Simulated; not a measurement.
Phonons of a relaxed structure of TiO by density-functional perturbation theory (low response-accuracy setting, no LO–TO term) at Γ and zone-boundary points with q components 0 or ½ of the primitive reciprocal vectors. These are PBEsol (plane waves to 420 eV, PAW, scalar-relativistic) values and carry that method's errors. Γ-centred k-mesh 20×20×8, Fermi–Dirac smearing 0.05 eV. The values are rounded to 5 cm⁻¹; in metals and narrow-gap cells they move by 10 % and more with mesh and smearing.

```yaml
crystal:
  lattice:
    - [2.74524, 0.00000, 0.00000]
    - [-1.37262, 2.37745, 0.00000]
    - [0.00000, 0.00000, 5.71485]
  atoms:
    - { symbol: Ti, position: [0.00000, 0.00000, 0.00000] }
    - { symbol: Ti, position: [0.00000, 0.00000, 0.50000] }
    - { symbol: O, position: [0.33333, 0.66667, 0.25000] }
    - { symbol: O, position: [0.66667, 0.33333, 0.75000] }
```

Space group P6₃/mmc (No. 194), NiAs type.

```tsv
q	wavenumbers (cm⁻¹; i marks imaginary)
Γ	0 (×3), 250 (×2), 415 (×2), 425, 430 (×2), 460, 495
M (½, 0, 0)	65i, 245, 255, 275, 280, 355, 415, 435, 465, 470, 505, 515
A (0, 0, ½)	170 (×4), 275 (×2), 420 (×4), 485 (×2)
L (½, 0, ½)	165 (×2), 265 (×2), 315 (×2), 425 (×2), 465 (×2), 510 (×2)
```

It is dynamically unstable: imaginary modes at M (½, 0, 0) (65i cm⁻¹).

Following the mode at M (½, 0, 0): The pattern moves Ti by 1.00, O by 0.58 (largest amplitude of each element, relative to the largest of all) and lowers the symmetry to Pnma (No. 62) in a cell of 8 atoms. On relaxation it ends in Pnma (No. 62), which differs from the parent in cell or symmetry but not in energy within the accuracy of the k-meshes; volume +0.7 %.

```cif
data_O4Ti4
_chemical_formula_sum 'Ti4 O4'
_space_group_name_H-M_alt 'Pnma'
_space_group_IT_number 62
_space_group_name_Hall '-P 2ac 2n'
_cell_length_a 5.65870
_cell_length_b 2.74700
_cell_length_c 4.83051
_cell_angle_alpha 90.000
_cell_angle_beta 90.000
_cell_angle_gamma 90.000
loop_
_atom_site_label
_atom_site_type_symbol
_atom_site_symmetry_multiplicity
_atom_site_Wyckoff_symbol
_atom_site_fract_x
_atom_site_fract_y
_atom_site_fract_z
_atom_site_occupancy
Ti1 Ti 4 c 0.49656 0.25000 0.27013 1
O1 O 4 c 0.23849 0.75000 0.41900 1
```

No spin polarisation in the result. No Hubbard U is applied.

The first start was generated by placing the elements on the sites of a structure type. Materials Project lists a structure of TiO in the same space group, P6₃/mmc (No. 194); the sites were not compared with it, nor with measured phases.
